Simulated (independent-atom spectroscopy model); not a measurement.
# X-ray reflectivity of MgF₂ / Pt / Al / Fe / GaN

Simulated: specular X-ray reflectivity by Parratt recursion with Névot-Croce roughness and Henke factors; no beam divergence or background; θ is the grazing angle of incidence, not 2θ. Photon energy 6930.3 eV; layers from the top.

| layer | density (g/cm³) | thickness (nm) | roughness of its top (nm) |
| --- | --- | --- | --- |
| MgF₂ | 2.96 | 6.97 | 0.92 |
| Pt | 18.4 | 10.1 | 0.19 |
| Al | 2.61 | 24.2 | 0.23 |
| Fe | 7.57 | 3.11 | 0.38 |
| GaN | 6.15 | substrate | 0.27 |

(θ (°), log₁₀ R): (0.080, 0.00), (0.110, -0.01), (0.140, -0.01), (0.170, -0.01), (0.200, -0.01), (0.230, -0.02), (0.260, -0.02), (0.290, -0.03), (0.320, -0.04), (0.350, -0.05), (0.380, -0.06), (0.410, -0.08), (0.440, -0.10), (0.470, -0.13), (0.500, -0.17), (0.530, -0.22), (0.560, -0.26), (0.590, -0.30), (0.620, -0.36), (0.650, -0.47), (0.680, -0.61), (0.710, -0.76), (0.740, -0.96), (0.770, -1.39), (0.800, -2.06), (0.830, -1.73), (0.860, -1.53), (0.890, -1.55), (0.920, -1.50), (0.950, -1.39), (0.980, -1.38), (1.010, -1.53), (1.040, -1.80), (1.070, -2.05), (1.100, -2.15), (1.130, -2.30), (1.160, -2.76), (1.190, -4.66), (1.220, -3.07), (1.250, -2.64)

The reflectivity stays below one half from 0.62° on. Away from its ends the grid shows 2 minima deeper than 0.02 in log₁₀ R, and log₁₀ R is -2.6 at 1.25°. Above the critical angle this step would barely resolve the fastest fringes.
